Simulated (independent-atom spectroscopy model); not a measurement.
Model calculation of the refractive index n = 1 − δ + i β from Henke atomic scattering factors, independent atoms; the tables cover 30 eV to 30 keV.

The intended calculation: MnGa₂Ni₉, density 9.02 g/cm³, photon energy 5414.7 eV.

Task: This was typed. What does the program do?

```yaml
formula: MnGa2Ni9
density: 9.02   # g/cm3
photon_energy: 5.4147   # eV
```

Result: It refuses the input: photon energy outside the tables. The energy was typed in keV where eV is read. The sound input gives δ = 5.804e-05 and β = 2.383e-06.
